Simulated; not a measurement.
An input:

Input:
```yaml
crystal:
  lattice:
    - [0.0, 3.2104695694, 3.2104695694]
    - [3.2104695694, 0.0, 3.2104695694]
    - [3.2104695694, 3.2104695694, 0.0]
  atoms:
    - { symbol: Mg, position: [0.75, 0.75, 0.75] }
    - { symbol: Mg, position: [0.25, 0.25, 0.25] }
    - { symbol: Ge, position: [0.0, 0.0, 0.0] }
kpoints:
  mp_grid: { grid: [8, 8, 8] }
  band_path:
    path:
      - [[0.0, 0.0, 0.0], [0.5, 0.0, 0.5], [0.625, 0.25, 0.625]]  # Γ-X-U
      - [[0.375, 0.375, 0.75], [0.0, 0.0, 0.0], [0.5, 0.5, 0.5], [0.5, 0.25, 0.75], [0.5, 0.0, 0.5]]  # K-Γ-L-W-X
      - [VBM, CBM]
    npoints: 18
basis: { xc_grid: 2 }
hamiltonian:
  xc: pbe
  pseudopotentials: { kind: paw }
scf:
  n_extra_bands: 8
  convergence: { dr2_threshold: 0.0000000001 }
  occupations: { method: fixed }
checkpoint: { write: static.run }
output:
  forces: true
  stress: true
  eigenvalues: true
  cutoff_correction: 700 eV
  dos:
    e_range: [-15.0, 12.0]
    de: 0.05
    nscf_kmesh: { grid: [11, 11, 11] }
    projected: { site_lists: { cell: [Ge, Mg] } }
```

**Question.** How many symmetry operations and irreducible k-points will the run report?

**Answer.** 48 operations, 29 of 512 k-points.

**Question.** With a cutoff of 420 eV, how many plane waves at Γ?

**Answer.** 1291.

It took roughly 27 core-seconds on shared server cores.

Space group Fm-3m (anti-fluorite). The PBE relaxation kept the symmetry of its start.

Potentials: the later of the program's two PAW sets.

The program is a plane-wave DFT code.
